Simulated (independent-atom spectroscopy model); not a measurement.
# X-ray reflectivity of In₂O₃ / CaF₂ / MgO

Calculated: specular X-ray reflectivity by Parratt recursion with Névot-Croce roughness and Henke factors; no beam divergence or background; θ is the grazing angle of incidence, not 2θ. Photon energy 8047.8 eV; layers from the top.

```
layer  density (g/cm³)  thickness (nm)  roughness of its top (nm)
In₂O₃             6.54            46.4                       0.18
 CaF₂             3.11            16.1                       0.61
  MgO             3.58       substrate                       0.29
```

```tsv
θ (°)	log₁₀ R
0.07	-0.01
0.09	-0.02
0.11	-0.02
0.13	-0.03
0.15	-0.03
0.17	-0.04
0.19	-0.05
0.21	-0.05
0.23	-0.06
0.25	-0.07
0.27	-0.09
0.29	-0.11
0.31	-0.14
0.33	-0.19
0.35	-0.36
0.37	-0.61
0.39	-0.89
0.41	-1.01
0.43	-1.07
0.45	-1.49
0.47	-1.33
0.49	-1.38
0.51	-1.82
0.53	-1.72
0.55	-1.63
0.57	-1.86
0.59	-2.14
0.61	-2.01
0.63	-1.91
0.65	-2.10
0.67	-2.49
0.69	-2.26
0.71	-2.10
0.73	-2.34
0.75	-2.76
0.77	-2.48
0.79	-2.35
0.81	-2.53
0.83	-2.82
0.85	-2.80
0.87	-2.62
0.89	-2.61
0.91	-2.86
0.93	-3.15
0.95	-2.85
0.97	-2.71
0.99	-2.93
1.01	-3.33
1.03	-3.08
1.05	-2.91
1.07	-3.03
1.09	-3.29
1.11	-3.35
1.13	-3.20
1.15	-3.11
1.17	-3.22
1.19	-3.53
1.21	-3.50
1.23	-3.23
1.25	-3.25
```

The reflectivity stays below one half from 0.35° on. Away from its ends the grid shows 10 minima deeper than 0.02 in log₁₀ R, and log₁₀ R is -3.2 at 1.25°. Above the critical angle this step would barely resolve the fastest fringes.
